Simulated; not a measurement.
EuSnP in space group P4/nmm (No. 129; P on 2c, Eu on 2c, Sn on 2c), PBEsol (plane waves, PAW), all energies at zero smearing, with the estimated change up to a 700 eV cutoff added, with one set of potentials and settings (totals compare only within such a set). Cell of 6 atoms (2 P, 2 Eu, 2 Sn): -30713.811 eV.

```csv
element,reference phase,E (eV/atom)
P,"Cmce, 4 atoms in the cell",-740.0371
Eu,"P6_3/mmc, 2 atoms in the cell, spin-polarised",-8664.4354
Sn,"I4_1/amd, 2 atoms in the cell",-5949.7830
```

Formation energy per atom, worked out: (-30713.811 − 2×(-740.0371) − 2×(-8664.4354) − 2×(-5949.7830))/6 = -0.883 eV/atom (-85 kJ per mol of atoms), at 0 K, without zero-point energy or fitted corrections.

The workflow started from an entry of the Crystallography Open Database (COD). Its standing as an ambient phase is unchecked. The PBEsol relaxation kept the symmetry of its start; its stability against distortions is not shown here. Magnetic state: ferromagnetic, chosen from 2 collinear starts compared on coarse meshes (ties went to the first, and starts can fall back to one state), not a proven ground state. The 4f shell is in the valence, and the state reached may lie above the lowest one. No Hubbard U is applied. The references are the lowest solids computed at this level, not always the standard phases. Scalar-relativistic: spin–orbit coupling is off unless named, which matters more the heavier the elements.

Potentials: the later of the program's two PAW sets.
